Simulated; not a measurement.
How far is this In₂Ge₂O₃ from the hull?

These are results of DFT PBE, scalar-relativistic, plane waves, PAW, not measurements. All cells share a 420 eV cutoff and Γ-centred k meshes spaced about 0.3 Å⁻¹ or finer (0.25 for metals, 2π included). No spin polarisation.

Energies over the elements count from the elements' standard structures at the same level (O₂ as a molecule), with no fitted energy shifts.

These are static total energies at zero pressure. No dispersion correction is applied, so the spacing and binding between layers, chains or molecules are poorly described (In2Ge2O3 P321).

The competitors are the elements and 7 reference phases of this chemical system (from databases or known types: GeO2, In2Ge2O7, In2O, In2O3, In3Ge, InO, InO2), relaxed at the same level; other known phases may be missing.

The candidate was reached from: random cell.

Space group P321 (No. 150). a = 5.226 Å, b = 5.226 Å, c = 7.875 Å, α = 90.00°, β = 90.00°, γ = 120.00°
| atom | site | symmetry | x | y | z |
| --- | --- | --- | --- | --- | --- |
| In | 2c | 3.. | 0.0000 | 0.0000 | 0.2674 |
| Ge | 2d | 3.. | 0.3333 | 0.6667 | 0.6131 |
| O | 3f | .2. | 0.6544 | 0.0000 | 0.5000 |

Task: Where does it stand against these competitors?

Result: Not stable. Its formation energy is -0.926 eV/atom. The lowest competing mixture at this composition is this:

| phase | space group | source | share of atoms | ΔE_f (eV/atom) |
| --- | --- | --- | --- | --- |
| Ge | - | element | 0.2857 | -0.0032 |
| In2O3 | Ia-3 (No. 206) | Materials Project | 0.7143 | -1.556 |

The lowest database cell of Ge (-0.0032) lies slightly below the reference, hence the non-zero entry.

The mixture lies at -1.112 eV/atom, and the candidate lies 186 meV/atom above it. The candidate matches no cell in the subsets of the Crystallography Open Database and the Materials Project at hand. It is metastable at best. Phonons aren't part of this comparison.
